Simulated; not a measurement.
SiO2 (space group P6_222)

```yaml
crystal:
  lattice:
    - [5.08001, 0.00000, 0.00000]
    - [-2.54000, 4.39942, 0.00000]
    - [0.00000, 0.00000, 5.55889]
  atoms:
    - { symbol: Si, position: [0.00000, 0.50000, 0.66667] }
    - { symbol: Si, position: [0.50000, 0.00000, 0.00000] }
    - { symbol: Si, position: [0.50000, 0.50000, 0.33333] }
    - { symbol: O, position: [0.79225, 0.58451, 0.50000] }
    - { symbol: O, position: [0.20775, 0.79225, 0.83333] }
    - { symbol: O, position: [0.41549, 0.20775, 0.16667] }
    - { symbol: O, position: [0.20775, 0.41549, 0.50000] }
    - { symbol: O, position: [0.79225, 0.20775, 0.83333] }
    - { symbol: O, position: [0.58451, 0.79225, 0.16667] }
```

The slice is a (1 -1 0 0) plane (indices of the conventional cell) through the point (0.000, 0.500, 0.667) (fractional), spanned by u = [110] and v = [001] in vectors of this cell: u (5.08 Å) and v (5.56 Å, at 90° to u). It covers one period; positions are fractions (u, v).

Computed with PBEsol (plane waves to 420 eV, PAW, scalar-relativistic). k mesh 8×8×6. Inside the PAW spheres the values are not all-electron values, and peaks at nuclei hang on which shells count as valence. SiO2 was relaxed with its symmetry unable to fall.

Three fields on this plane, each scaled to ten steps between its own extremes (0 low, 9 high; the total valence density on a logarithmic scale, the potential cut 8 eV below its top; x marks points blanked near nuclei; v = 0 in the bottom row):

Map A
```
|xxxx8532222233322222358xxx|
|xxx997543333333333345799xx|
|xx89875544333333344557898x|
|66676655444444444445566766|
|44455544444444444444455544|
|33334444444433344444444333|
|22233334443333333444333322|
|22223333333333333333333222|
|22233333333322233333333322|
|33333333333222223333333333|
|33333333332222222333333333|
|33334444333222223334444333|
|34444444444333334444444444|
|44444445555555555555444444|
|33444455677766677765544443|
|33333445789xxxxx9875443333|
|3333333579xxxxxxx975333333|
|3222112357xxxxxxx753211222|
|2211000024xxxxxxx420000112|
|2210000001xxxxxxx100000012|
|22001xxxx01xxxxx10xxxx1002|
|3200xxxxxx02xxx20xxxxxx002|
|4310xxxxxx0145410xxxxxx013|
|6420xxxxxx0134310xxxxxx024|
|xx20xxxxxx0022200xxxxxx02x|
|xxx101xx20002220002xx101xx|
|xxxx2000000122210000002xxx|
|xxxx5310001222221000135xxx|
```

Map B
```
|xxxx0015799999999975100xxx|
|xxx000268999999999862000xx|
|xx00004689999999998640000x|
|00000357899999999987530000|
|00003568899999999988653000|
|22346788999999999998876432|
|66677889999999999999887766|
|88888999999999999999998888|
|99999999999999999999999999|
|99999999999999999999999999|
|99999999888877788889999999|
|99999998876655566788999999|
|99999987653200023567899999|
|99999876420000000246789999|
|99999875200000000025789999|
|99999863000xxxxx0003689999|
|9999986200xxxxxxx002689999|
|9999875100xxxxxxx001578999|
|9999864000xxxxxxx000468999|
|8887640000xxxxxxx000046788|
|66651xxxx00xxxxx00xxxx1566|
|2232xxxxxx00xxx00xxxxxx232|
|0000xxxxxx0000000xxxxxx000|
|0000xxxxxx0000000xxxxxx000|
|xx00xxxxxx4444444xxxxxx00x|
|xxx000xx04677777640xx000xx|
|xxxx0003578888888753000xxx|
|xxxx0004789999999874000xxx|
```

Map C
```
|xxxx7666544322234456667xxx|
|xxx666554332111233455666xx|
|xx76655432210001223455667x|
|77766543221000001223456677|
|76665443211000001123445666|
|66655432210000000122345566|
|55544332111111111112334455|
|44443322112222222112233444|
|33332222222333332222222333|
|22222222233344433322222222|
|11111122334455544332211111|
|11111123445555555443211111|
|00001223455666665543221000|
|00011234556677766554321100|
|00012334566777776654332100|
|11123345566xxxxx6655433211|
|1223445566xxxxxxx665544322|
|2334566677xxxxxxx776665433|
|3445677888xxxxxxx888776544|
|4556789999xxxxxxx999987655|
|56679xxxx99xxxxx99xxxx9766|
|6678xxxxxx98xxx89xxxxxx876|
|7789xxxxxx9877789xxxxxx987|
|7789xxxxxx9876789xxxxxx987|
|xx89xxxxxx8766678xxxxxx98x|
|xxx899xx98765556789xx998xx|
|xxxx8888876544456788888xxx|
|xxxx7777665433345667777xxx|
```

**Question.** Assign the maps to these fields: density of the lowest conduction band (whole band as if filled, smooth part); valence electron density; electrostatic potential energy of an electron, from the cell's mean.

**Answer.** A is the density of the lowest conduction band (whole band as if filled, smooth part); B is the electrostatic potential energy of an electron, from the cell's mean; C is the valence electron density.
